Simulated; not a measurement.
ZrH$_{2}$:
```
ZrH2
1.0
   -1.76083     1.76083     2.21500
    1.76083    -1.76083     2.21500
    1.76083     1.76083    -2.21500
H Zr
2 1
Direct
  0.75000   0.25000   0.50000
  0.25000   0.75000   0.50000
  0.00000   0.00000   0.00000
```

Relaxed with r²SCAN.

### Question
Tabulate the valence density and the electron localisation function along the shortest H–Zr contact (2.08 Å), plane-wave PAW r²SCAN.

### Answer


```tsv
distance from H (Å)	density (e/Å³)	ELF
0.21	1.38	1.00
0.31	0.98	0.99
0.42	0.71	0.97
0.52	0.53	0.90
0.62	0.41	0.69
0.73	0.35	0.38
0.83	0.33	0.18
0.94	0.36	0.14
1.04	0.49	0.21
1.14	0.78	0.41
1.25	1.28	0.63
1.35	2.01	0.76
1.46	2.88	0.80
1.56	3.66	0.78
1.66	4.08	0.68
1.77	3.97	0.46
1.87	3.44	0.19
```

The density is the valence pseudo-density with augmentation charge, so density and ELF within about 1 Å of a nucleus are not all-electron values.

Space group I4/mmm. The workflow started from an entry of the Crystallography Open Database (COD). Its standing as an ambient phase is unchecked. The cell was relaxed with r²SCAN under the symmetry of its start; whether a distortion lowers the energy is not shown. The run is not spin-polarised.

Potentials: the later of the program's two PAW sets.
